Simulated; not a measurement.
LiTaO$_{3}$:
```
LiTaO3
1.0
    3.89424     0.00000     0.00000
    0.00000     3.89424     0.00000
    0.00000     0.00000     3.95837
Ta Li O
1 1 3
Direct
  0.50000   0.50000   0.40518
  0.00000   0.00000   0.15896
  0.50000   0.50000   0.86672
  0.50000   0.00000   0.33757
  0.00000   0.50000   0.33757
```

x, y and z are the axes in which the lattice vectors are written.

Task: Give the high-frequency dielectric tensor and the Born effective charge tensors of the independent atoms from DFPT, the unnamed program at the LDA level (PAW).

Result: 
ε∞:
```
4.56  0.00  0.00
0.00  4.56  0.00
0.00  0.00  4.43
```
Z* of atom 1 (Ta), rows: field, columns: displacement, in e:
```
7.61  0.00  0.00
0.00  7.61  0.00
0.00  0.00  6.98
```
Z* of atom 2 (Li), rows: field, columns: displacement, in e:
```
1.10  0.00  0.00
0.00  1.10  0.00
0.00  0.00  0.99
```
Z* of atom 3 (O), rows: field, columns: displacement, in e:
```
-1.29   0.00   0.00
 0.00  -1.29   0.00
 0.00   0.00  -5.38
```
Z* of atom 4 (O), rows: field, columns: displacement, in e:
```
-1.67   0.00   0.00
 0.00  -5.75   0.00
 0.00   0.00  -1.30
```

Space group P4mm. The start of the workflow was typed in or built on a structure type; neither database checked (COD, Materials Project) lists it. It is not the phase usual at ambient conditions (space group No. 161). The cell was relaxed with LDA under the symmetry of its start. At this level the phase is dynamically unstable (imaginary phonons). No spin polarisation was allowed. Spin–orbit coupling is left out wherever it is not named.

Potentials: the earlier of the program's two PAW sets. The files were generated under PBE; for other functionals the program regenerates the frozen cores, and for LDA and PBEsol the local potential too.
